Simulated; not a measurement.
Input:

Input:
```yaml
crystal:
  lattice:
    - [3.0318280362, 0.0, 0.0]
    - [-1.5159140181, 2.6256400993, 0.0]
    - [0.0, 0.0, 35.0]
  periodic: [true, true, false]
  atoms:
    - { symbol: O, position: [0.3333333333, 0.6666666667, 0.4361772139] }
    - { symbol: Mo, position: [0.6666666667, 0.3333333333, 0.4681008544] }
    - { symbol: C, position: [0.0, 0.0, 0.5] }
    - { symbol: Mo, position: [0.3333333333, 0.6666666667, 0.5318991456] }
    - { symbol: O, position: [0.6666666667, 0.3333333333, 0.5638227861] }
kpoints:
  mp_grid: { grid: [24, 24, 1] }
basis: { xc_grid: 2 }
hamiltonian:
  xc: pbe
  pseudopotentials: { kind: paw }
scf:
  occupations: { method: gaussian, width: 0.05 }
relax:
  f_tol: 0.005
  max_steps: 150
output:
  eigenvalues: true
  stress: true
  write_potential: true
  volumetric_format: []
```

Output (shortened):

```
WARN output.stress: scf.convergence.dr2_threshold = 2.5e-8 eV (the default of a walk held to its f_tol) is looser than the 5e-10 eV advised for a printed …
Pseudopotential: O, paw, valence charge 6
Pseudopotential: Mo, paw, valence charge 14
Pseudopotential: C, paw, valence charge 4
Functional definition: PBE
Crystal: 5 atoms, lattice volume = 278.617 Å³
Basis set: ecut = 420 eV, 5373 PW (Γ), exchange–correlation on 48×48×480 points (8 copies of the dense FFT grid, shifted against one another)
Bands: 27, of which v1, the nominal top of the filled ones, is band 22 counted from 1 (21 counted from 0)
Symmetry: 12 space group operations
Space group: P-3m1 (ITA 164), of the structure as read, at distance tolerance 6.5e-5 Å
k-points: 61 of 576
SCF iter   1: F=—  HF=-11297.301666 eV  |F-HF|=—  |Δ(HF+E_count)|=         —  Δρ=6.12e-3  dr2=1.07e-1  ethr=1.77e-3  ⟨swp⟩=15.2  Hψ=14041  notcnv=0
preconditioner: auto → LDOS
SCF iter   2: F=—  HF=-11297.290898 eV  |F-HF|=—  |Δ(HF+E_count)|=   1.08e-2  Δρ=3.82e-3  dr2=3.47e-2  ethr=2.44e-4  ⟨swp⟩=3.6  Hψ=4763  notcnv=0  defer=42
SCF iter   3: F=—  HF=-11297.284433 eV  |F-HF|=—  |Δ(HF+E_count)|=   6.46e-3  Δρ=6.85e-4  dr2=1.12e-3  ethr=7.89e-5  ⟨swp⟩=3.5  Hψ=4085  notcnv=0  defer=42
SCF iter   4: F=—  HF=-11297.284419 eV  |F-HF|=—  |Δ(HF+E_count)|=   1.37e-5  Δρ=1.11e-4  dr2=2.17e-5  ethr=2.55e-6  ⟨swp⟩=3.1  Hψ=3633  notcnv=0  defer=42
SCF iter   5: F=—  HF=-11297.284550 eV  |F-HF|=—  |Δ(HF+E_count)|=   1.31e-4  Δρ=2.37e-5  dr2=6.13e-7  ethr=1.42e-9  ⟨swp⟩=25.7  Hψ=27005  notcnv=0
SCF iter   6: F=-11297.284559 eV  HF=-11297.284559 eV  |F-HF|=3.50e-7  |Δ(HF+E_count)|=   8.68e-6  Δρ=4.65e-6  dr2=3.96e-8  ethr=1.39e-9  ⟨swp⟩=15.3  Hψ=19777  notcnv=0
SCF 1 converged in 6 iterations: F = -11297.284559 eV  dr2 = 3.96e-8
relax step   1: F+E_penalty+E_count = -11297.28455947 eV  Δ(F+E_penalty+E_count) = +0.000e0 eV  max|allowed force component| = 4.987e-1 eV/Å  Δτ_max = 0.0000 Å  (6 SCF iters, dr2 threshold 6.25e-7 eV, accepted)
Crystal: 5 atoms, lattice volume = 278.617 Å³
iter 1 solved again at ethr=6.98e-5 eV; its pass at ethr=3.10e-3 eV (dr2=3.07e-2 eV) is discarded
SCF iter   1: F=—  HF=-11297.313408 eV  |F-HF|=—  |Δ(HF+E_count)|=         —  Δρ=3.94e-3  dr2=3.02e-2  ethr=6.98e-5  ⟨swp⟩=4.0  Hψ=8200  notcnv=0  defer=40
preconditioner: auto → LDOS
SCF iter   2: F=—  HF=-11297.307467 eV  |F-HF|=—  |Δ(HF+E_count)|=   5.94e-3  Δρ=1.80e-3  dr2=6.98e-3  ethr=6.87e-5  ⟨swp⟩=3.6  Hψ=3641  notcnv=0  defer=40
SCF iter   3: F=—  HF=-11297.305241 eV  |F-HF|=—  |Δ(HF+E_count)|=   2.23e-3  Δρ=2.65e-4  dr2=1.11e-4  ethr=1.59e-5  ⟨swp⟩=3.2  Hψ=3366  notcnv=0  defer=40
SCF iter   4: F=-11297.305320 eV  HF=-11297.305317 eV  |F-HF|=2.95e-6  |Δ(HF+E_count)|=   7.63e-5  Δρ=7.47e-5  dr2=1.06e-5  ethr=3.53e-8  ⟨swp⟩=28.3  Hψ=28111  notcnv=0
SCF 2 converged in 4 iterations: F = -11297.305320 eV  dr2 = 1.06e-5
relax step   2: F+E_penalty+E_count = -11297.30532018 eV  Δ(F+E_penalty+E_count) = -2.076e-2 eV  max|allowed force component| = 2.268e-1 eV/Å  Δτ_max = 0.0570 Å  (4 SCF iters, dr2 threshold 1.55e-5 eV, accepted)
Crystal: 5 atoms, lattice volume = 278.617 Å³
SCF iter   1: F=—  HF=-11297.308577 eV  |F-HF|=—  |Δ(HF+E_count)|=         —  Δρ=9.82e-4  dr2=1.57e-3  ethr=4.10e-5  ⟨swp⟩=3.2  Hψ=4303  notcnv=0  defer=41
preconditioner: auto → LDOS
SCF iter   2: F=—  HF=-11297.308485 eV  |F-HF|=—  |Δ(HF+E_count)|=   9.25e-5  Δρ=3.78e-4  dr2=2.93e-4  ethr=3.56e-6  ⟨swp⟩=4.0  Hψ=4846  notcnv=0  defer=41
SCF iter   3: F=—  HF=-11297.308418 eV  |F-HF|=—  |Δ(HF+E_count)|=   6.62e-5  Δρ=7.06e-5  dr2=7.43e-6  ethr=6.65e-7  ⟨swp⟩=3.3  Hψ=3436  notcnv=0  defer=41
iter 4 did not close the SCF: its close was put off until two iterations running show no level that it waits for move by more than its bar …
SCF iter   4: F=-11297.308432 eV  HF=-11297.308432 eV  |F-HF|=6.29e-8  |Δ(HF+E_count)|=   1.35e-5  Δρ=1.94e-5  dr2=7.90e-7  ethr=7.30e-9  ⟨swp⟩=27.9  Hψ=25169  notcnv=0
SCF iter   5: F=-11297.308432 eV  HF=-11297.308432 eV  |F-HF|=4.13e-7  |Δ(HF+E_count)|=   3.41e-8  Δρ=4.82e-6  dr2=3.43e-8  ethr=1.79e-9  ⟨swp⟩=16.0  Hψ=19920  notcnv=0
SCF 3 converged in 5 iterations: F = -11297.308432 eV  dr2 = 3.43e-8
relax step   3: F+E_penalty+E_count = -11297.30843232 eV  Δ(F+E_penalty+E_count) = -3.112e-3 eV  max|allowed force component| = 5.434e-2 eV/Å  Δτ_max = 0.0124 Å  (5 SCF iters, dr2 threshold 3.21e-6 eV, accepted)
Crystal: 5 atoms, lattice volume = 278.617 Å³
SCF iter   1: F=—  HF=-11297.308474 eV  |F-HF|=—  |Δ(HF+E_count)|=         —  Δρ=1.02e-4  dr2=2.16e-5  ethr=2.51e-7  ⟨swp⟩=3.8  Hψ=5168  notcnv=0
preconditioner: auto → LDOS
SCF iter   2: F=—  HF=-11297.308513 eV  |F-HF|=—  |Δ(HF+E_count)|=   3.89e-5  Δρ=4.09e-5  dr2=5.46e-6  ethr=4.91e-8  ⟨swp⟩=3.8  Hψ=4692  notcnv=0
SCF iter   3: F=—  HF=-11297.308513 eV  |F-HF|=—  |Δ(HF+E_count)|=   1.12e-7  Δρ=1.11e-5  dr2=4.48e-7  ethr=1.24e-8  ⟨swp⟩=3.0  Hψ=3552  notcnv=0
SCF iter   4: F=-11297.308514 eV  HF=-11297.308513 eV  |F-HF|=6.26e-8  |Δ(HF+E_count)|=   2.12e-7  Δρ=2.14e-6  dr2=8.72e-9  ethr=4.19e-10  ⟨swp⟩=23.1  Hψ=22000  notcnv=0
SCF 4 converged in 4 iterations: F = -11297.308514 eV  dr2 = 8.72e-9
relax step   4: F+E_penalty+E_count = -11297.30851351 eV  Δ(F+E_penalty+E_count) = -8.119e-5 eV  max|allowed force component| = 9.310e-3 eV/Å  Δτ_max = 0.0013 Å  (4 SCF iters, dr2 threshold 1.85e-7 eV, accepted)
Crystal: 5 atoms, lattice volume = 278.617 Å³
SCF iter   1: F=—  HF=-11297.308375 eV  |F-HF|=—  |Δ(HF+E_count)|=         —  Δρ=3.32e-5  dr2=3.31e-6  ethr=5.83e-8  ⟨swp⟩=3.0  Hψ=3853  notcnv=0
preconditioner: auto → LDOS
SCF iter   2: F=—  HF=-11297.308518 eV  |F-HF|=—  |Δ(HF+E_count)|=   1.43e-4  Δρ=2.28e-5  dr2=1.28e-6  ethr=7.52e-9  ⟨swp⟩=4.5  Hψ=4729  notcnv=0
SCF iter   3: F=-11297.308518 eV  HF=-11297.308518 eV  |F-HF|=1.45e-7  |Δ(HF+E_count)|=   4.06e-8  Δρ=2.45e-6  dr2=1.69e-8  ethr=5.68e-11  ⟨swp⟩=18.5  Hψ=22373  notcnv=0
SCF 5 converged in 3 iterations: F = -11297.308518 eV  dr2 = 1.69e-8
relax step   5: F+E_penalty+E_count = -11297.30851801 eV  Δ(F+E_penalty+E_count) = -4.502e-6 eV  max|allowed force component| = 6.107e-5 eV/Å  Δτ_max = 0.0004 Å  (3 SCF iters, accepted)
WARN: The output density's exchange-correlation potential varies sharply where the density is thin …
the relaxation is at rest under the 12 symmetry operations that the run kept from its start: a minimum is not shown …
SCF converged after 3 iterations
Stability not checked: this state was not tested for a lower state beside it, because too few of the mixer's solves of this state at the end of the SCF gave a …
Free energy (F): -11297.308518 eV
Harris-Foulkes:  -11297.308518 eV  (|F-HF|=1.45e-7)
Internal energy: -11297.305854 eV  (E = F + TS)
E sigma→0 (E₀):  -11297.307186 eV
Entropy (-TS):   -0.002664 eV (-0.533 meV/atom)
Fermi energy:    -6.272555 eV
--- Per-component energies (eV) ---
  E_band       = -1169.581447
  E_kinetic    = 1324.169547
  E_local      = -155300.003194  (includes V_loc(G=0)·N_el)
  E_nonlocal   = 405.521963
  E_hartree    = 76735.678767
  E_xc         = -564.057938
  E_vxc        = -707.866960  (∫ρ·V_xc dr)
  E_paw        = -6815.570787  (= ΣΔE_a)
  E_vpaw       = -362.779207  (= ΣTr[D̂ρ^β])
  E_aug_tail   = 0.004869  (compensation charges beyond the density's cutoff)
  E_ewald      = 72916.950920
  E_smearing   = -0.002664  (= −TS)
  E_closure    =  0.000000  (closes the sum)
  Σ components = -11297.308518   (vs F -11297.308518, Δ=0.00e0)
  [band-id]    e_kinetic+e_local+e_nonlocal+2·e_hartree+e_vxc+e_vpaw+e_augmentation_tail = -1169.595447   (vs E_band -1169.581447, Δ=-1.40e-2)
--- Forces (eV/Å), atoms counted from 1 ---
  atom   1  O      0.00000000     0.00000000     0.00002251
  atom   2  Mo     0.00000000     0.00000000    -0.00006107
  atom   3  C      0.00000000     0.00000000     0.00000000
  atom   4  Mo     0.00000000     0.00000000     0.00006107
  atom   5  O      0.00000000     0.00000000    -0.00002251
  max |Σ_I F_I| component: 3.24e-17 eV/Å
--- 2D stress c σ (N/m, compression-positive) ---
        7.903200       0.000000       0.000000
        0.000000       7.903200       0.000000
        0.000000       0.000000       0.000000
  P = ½ c Tr σ = 7.9032 N/m
--- Band table (eV; the first three rows and the last of 61) ---
  k-point 0: bands = ["-68.9219", "-68.8144", "-43.3660", "-42.7366", "-42.7264", "-42.7264", "-42.6401", "-42.6401", "-25.4861", "-25.3162", "-19.1779", "-14.4169", "-13.2826", "-13.2826", "-11.5221", "-11.5221", "-11.3289", "-8.9246", "-8.6598", "-8.6598", …
  k-point 1: bands = ["-68.9203", "-68.8136", "-43.3624", "-42.7652", "-42.7303", "-42.7100", "-42.6504", "-42.6411", "-25.4734", "-25.3094", "-19.1828", "-14.3834", "-13.2846", "-13.2584", "-11.5876", "-11.5084", "-11.2870", "-9.1091", "-9.0452", "-8.8771", …
  k-point 2: bands = ["-68.9154", "-68.8111", "-43.3520", "-42.8125", "-42.7417", "-42.7001", "-42.6786", "-42.6443", "-25.4372", "-25.2897", "-19.1952", "-14.2853", "-13.2846", "-13.1888", "-11.7561", "-11.4714", "-11.1713", "-9.6283", "-9.4051", "-8.7958", …
  k-point 60: bands = ["-68.7855", "-68.7855", "-43.2586", "-43.2586", "-43.2541", "-42.9949", "-42.7930", "-42.7930", "-24.9636", "-24.9636", "-18.8066", "-13.2500", "-13.2500", "-12.5004", "-12.3448", "-11.8460", "-10.8703", "-10.8703", "-10.5090", …
--- Relaxed structure (5 steps of the walk, 5 accepted, 0 SCFs on fresh bases) ---
  F+E_penalty+E_count = -11297.30851801 eV   max|allowed force component| = 6.107e-5 eV/Å
  cell:  # Å, volume = 278.6171 Å³
    - [3.0318280362259307, 0.0, 0.0]
    - [-1.5159140181129653, 2.6256400992775433, 0.0]
    - [0.0, 0.0, 35.0]
  atoms:
    - { symbol: O, position: [0.3333333333333333, 0.6666666666666666, 0.4348929681746367] }
    - { symbol: Mo, position: [0.6666666666666666, 0.3333333333333333, 0.4676112188835882] }
    - { symbol: C, position: [0.0, 0.0, 0.5] }
    - { symbol: Mo, position: [0.3333333333333333, 0.6666666666666666, 0.5323887811164116] }
    - { symbol: O, position: [0.6666666666666666, 0.3333333333333333, 0.5651070318253634] }
```

Cost: around 3 core-minutes (rough) on shared cores.

This run is a variant of the relaxed cell: strain -2 % along x, -2 % along y, atoms relaxed.

The layer was typed in or built on a layer type; whether it exists free-standing was not checked. The strained cell keeps its size and symmetry.

Potentials: the later of the program's two PAW sets.

The program is a plane-wave DFT code.
